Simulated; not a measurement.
Rb3TlI6 (Fm-3m), frozen normal mode

Level of theory: DFT PBE, scalar-relativistic, plane waves, PAW. Cutoff 420 eV, Γ-centred 4×4×4 k-points, Gaussian smearing of 0.05 eV. Spin–orbit coupling is left out, which can shift energies with elements as heavy as these. No spin polarisation. Energies are free energies at this smearing, counted from the undisturbed cell; pressure is positive in compression.

The undisturbed cell (relaxed at this level; it needn't be the usual structure):

```
CELL_PARAMETERS angstrom
0.00000 6.48027 6.48027
6.48027 0.00000 6.48027
6.48027 6.48027 0.00000
ATOMIC_POSITIONS crystal
Rb 0.75000 0.75000 0.75000
Rb 0.25000 0.25000 0.25000
Rb 0.50000 0.50000 0.50000
Tl 0.00000 0.00000 0.00000
I 0.76764 0.23236 0.23236
I 0.23236 0.23236 0.76764
I 0.23236 0.76764 0.76764
I 0.23236 0.76764 0.23236
I 0.76764 0.23236 0.76764
I 0.76764 0.76764 0.23236
```

A zone-centre mode of this cell is frozen in: each atom moves by x times its row below, so x is the largest displacement.
```
atom ux uy uz
 Rb1   0.707   0.707  0.000
 Rb2   0.707   0.707  0.000
 Rb3   0.004   0.004  0.000
 Tl4  -0.053  -0.053  0.000
  I5  -0.060  -0.187  0.000
  I6  -0.187  -0.187  0.000
  I7  -0.060  -0.187  0.000
  I8  -0.187  -0.060  0.000
  I9  -0.187  -0.060  0.000
 I10  -0.187  -0.187  0.000
```

| x (Å) | ΔE (meV/cell) |
| --- | --- |
| -0.4000 | -46.3 |
| -0.2000 | -12.9 |
| 0.0000 | 0.0 |
| 0.3000 | -27.8 |

Predict the force along the mode (eV/Å) at each point.

| x (Å) | force along the mode (eV/Å) |
| --- | --- |
| -0.4000 | -0.19 |
| -0.2000 | -0.12 |
| 0.0000 | 0.00 |
| 0.3000 | 0.17 |

Cost: 4 runs of about 5.5 core-minutes in all, on Arm Neoverse V1 (shared hosts).